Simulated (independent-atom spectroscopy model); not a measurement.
# Simulated characterisation of CdTe

Density 5.85 g/cm³ (nominal value); formula mass 240 g/mol; mass fractions Cd 46.8 %, Te 53.2 %.

**Ion backscattering.** Calculated for a thin film: kinematic factor at the mean atomic weight, Rutherford cross section in the laboratory frame with L'Ecuyer screening, area = atoms × cross section. Energy loss, isotope splitting and nuclear resonances are left out, resolution is ideal, and atoms about as light as the ion give no peak.

Conditions: 1.5 MeV ⁴He ions, scattering angle 160°.

| energy (keV) | assignment | relative intensity | kinematic factor | cross section (b/sr) |
| --- | --- | --- | --- | --- |
| 1306 | Cd | 85.3 | 0.8709 | 5.56 |
| 1328 | Te | 100.0 | 0.8854 | 6.52 |

**Ion backscattering.** Simulated ion backscattering from a thin film (Rutherford cross sections with L'Ecuyer screening, mean atomic weights, no energy loss or resonances); ideal resolution, and atoms about as light as the ion give no peak.

Conditions: 2 MeV ⁴He ions, scattering angle 165°.

```csv
energy (keV),assignment,relative intensity,kinematic factor,cross section (b/sr)
1739,Cd,85.2,0.8693,3.06
1768,Te,100.0,0.8839,3.58
```
